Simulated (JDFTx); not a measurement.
```json
{
 "surface": "Pb(1 0 -1 1)",
 "bulk": "Pb, P6_3/mmc, lattice of mp-20745 (not re-optimised)",
 "slab": "8 atoms in 8 planes, 1x1, 9.8 Å between the outermost planes",
 "in-plane cell": "3.472 × 6.930 Å, 23.29 Å²",
 "cell_height": "26.3 Å",
 "sampling": "6×6×1 k mesh, Fermi smearing 0.01 Ha, no spin polarisation"
}
```

This isn't the element's usual form at ambient conditions.

Profiles through the double layer of this slab, charged, in CANDLE, water, 1 M KF; PBE, GBRV ultrasoft potentials, plane waves to 20/100 Ha, a modified build of JDFTx. z is the height above the outermost atoms, φ the plane-averaged electrostatic potential energy of an electron (zero in the bulk liquid), ρ_b the bound charge of solvent and ions, s the cavity shape function (0 in the solid, 1 in the liquid).

| z (Å) | n (e/Å³) | s | φ (eV) | ρ_b (10⁻³ e/Å³) |
|---|---|---|---|---|
| 0.95 | 0.0760 | 0.04 | -1.201 | -1.67 |
| 1.42 | 0.0201 | 0.10 | -0.671 | -3.18 |
| 1.89 | 0.0054 | 0.22 | -0.174 | -4.40 |
| 2.36 | 0.0015 | 0.41 | -0.051 | -1.00 |
| 2.83 | 0.0004 | 0.64 | -0.035 | 0.20 |
| 3.30 | 0.0001 | 0.84 | -0.028 | 0.07 |
| 3.77 | 0.0000 | 0.96 | -0.023 | 0.02 |
| 4.24 | 0.0000 | 1.00 | -0.020 | 0.00 |
| 4.71 | 0.0000 | 1.00 | -0.017 | -0.01 |
| 5.17 | 0.0000 | 1.00 | -0.015 | -0.01 |
| 5.64 | 0.0000 | 1.00 | -0.013 | -0.01 |
| 6.11 | 0.0000 | 1.00 | -0.011 | -0.01 |
| 6.58 | 0.0000 | 1.00 | -0.009 | -0.01 |
| 7.05 | 0.0000 | 1.00 | -0.008 | 0.00 |
| 7.52 | 0.0000 | 1.00 | -0.007 | 0.00 |
| 7.99 | 0.0000 | 1.00 | -0.006 | 0.00 |

### Question
Is the electrode positively or negatively charged, and roughly by how much?

### Answer
Positively: σ = 8.6 μC/cm² per face. The liquid's bound charge is of the opposite sign overall, and far from the surface φ decays with the screening length (3.0 Å).
